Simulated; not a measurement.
Is this CsH2 stable against decomposition?

Level of theory: DFT PBE, scalar-relativistic, plane waves, PAW. All cells share a 420 eV cutoff and Γ-centred k meshes spaced at most about 0.3 Å⁻¹ (about 0.25 or finer for metals, 2π included). No spin polarisation.

Energies over the elements count from the elements' standard structures at the same level (H₂ as a molecule), with no fitted energy shifts.

These are static total energies at zero pressure. With hydrogen, zero-point motion can shift formation energies by some tens of meV/atom.

The competitors are the elements and 1 reference phase of this chemical system (from databases or known types: CsH), relaxed at the same level; other known phases may be missing.

The candidate was reached from: Mg2Rh type (I4/mmm).

```yaml
crystal:
  lattice:
    - [-2.64614, 2.64614, 4.59320]
    - [2.64614, -2.64614, 4.59320]
    - [2.64614, 2.64614, -4.59320]
  atoms:
    - { symbol: Cs, position: [0.00000, 0.00000, 0.00000] }
    - { symbol: H, position: [0.54156, 0.54156, 0.00000] }
    - { symbol: H, position: [0.45844, 0.45844, 0.00000] }
```

The lowest competing mixture at this composition:

```
 phase      space group         source  share of atoms  ΔE_f (eV/atom)
H₂ gas                -        element          0.3333           0.000
   CsH  Fm-3m (No. 225)  textbook type          0.6667          -0.161
```

**Question.** What are the hull's energy here, the candidate's formation energy and its margin?

**Answer.** The hull lies at -0.107 eV/atom, the weighted sum of the last column. The candidate has 0.068 eV/atom, which is 175 meV/atom above it. The candidate matches no cell in the subsets of the Crystallography Open Database and the Materials Project at hand. At finite temperature the entropy of the gas favours decomposition further. It has the CaC2 type. It holds H–H pairs as short as in free H₂ molecules (shortest 0.76 Å).
